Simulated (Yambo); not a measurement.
Yambo input for SiBr₃ (space group C2/m, No. 12) (a = b = 6.6206 Å, c = 7.5034 Å, α = β = 98.94°, γ = 119.73°), on norm-conserving PBEsol (Quantum ESPRESSO, 46 Ry, scalar-relativistic) wavefunctions on a 4×4×2 mesh:

```
optics
chi
dipoles
kernel
FFTGvecs= 40 Ry
Chimod= "HARTREE"
NGsBlkXd= 3 Ry
% QpntsRXd
 1 | 1 |
%
% BndsRnXd
 1 | 195 |
%
GrFnTpXd= "R"
% EnRngeXd
 0.0 | 20.0 | eV
%
% DmRngeXd
 0.2 | 0.2 | eV
%
CGrdSpXd= 50
ETStpsXd= 161
% LongDrXd
 1.0 | 0.0 | 0.0 |
%
% XfnQP_E
 2.28 | 1.0 | 1.0 |
%
```

First lines of the file o-*.eps_q1_inv_rpa_dyson:

```
Absorption @ Q(1):   1.00000000     0.00000000     0.00000000    [q->0 direction]
#
# [ X ] Hartree size     :  167
# [GEN] GF Energies     : Perdew, Burke & Ernzerhof SOL(X)+Perdew, Burke & Ernzerhof SOL(C)+ user defined corrections @E
# [GEN] Green`s Function     : Retarded
#
# [GEN] Gauge     : Length
# [GEN] [r,Vnl] included     : yes
#
#    E[1] [eV]     Im(eps)     Re(eps)     Im(eps_o)     Re(eps_o)
#
     0.000000     -0.87905E-10     2.683563     0.23045E-18     3.343512
     0.125000     0.746228E-3     2.683795     0.001279     3.343911
     0.250000     0.001494     2.684494     0.002561     3.345108
     0.375000     0.002245     2.685660     0.003850     3.347107
     0.500000     0.003001     2.687296     0.005148     3.349912
     0.625000     0.003764     2.689406     0.006460     3.353531
     0.750000     0.004535     2.691994     0.007788     3.357973
     0.875000     0.005316     2.695066     0.009137     3.363249
     1.000000     0.006109     2.698629     0.010510     3.369373
     1.125000     0.006916     2.702690     0.011910     3.376362
     1.250000     0.007740     2.707260     0.013343     3.384234
     1.375000     0.008581     2.712349     0.014812     3.393009
     1.500000     0.009442     2.717969     0.016323     3.402713
     1.625000     0.010327     2.724133     0.017879     3.413372
     1.750000     0.011237     2.730856     0.019488     3.425018
     1.875000     0.012176     2.738155     0.021154     3.437682
     2.000000     0.013145     2.746048     0.022884     3.451405
     2.125000     0.014150     2.754556     0.024686     3.466227
     2.250000     0.015193     2.763702     0.026567     3.482194
     2.375000     0.016278     2.773511     0.028535     3.499359
     2.500000     0.017410     2.784009     0.030600     3.517779
     2.625000     0.018593     2.795229     0.032774     3.537517
     2.750000     0.019833     2.807202     0.035067     3.558643
     2.875000     0.021137     2.819966     0.037493     3.581235
     3.000000     0.022510     2.833563     0.040068     3.605381
     3.125000     0.023960     2.848037     0.042809     3.631177
     3.250000     0.025497     2.863439     0.045735     3.658732
     3.375000     0.027129     2.879825     0.048869     3.688166
     3.500000     0.028868     2.897258     0.052238     3.719616
     3.625000     0.030728     2.915807     0.055872     3.753236
     3.750000     0.032722     2.935551     0.059806     3.789197
     3.875000     0.034868     2.956578     0.064083     3.827698
     4.000000     0.037188     2.978987     0.068752     3.868962
```
(The file goes on to the top of the energy range.) Convergence of the RPA response with its 4×4×2 mesh was not tested. The scissor comes from a G0W0 run whose convergence isn't established.

Spin-orbit coupling is not included.

Geometry relaxed with PBE+D3(BJ).
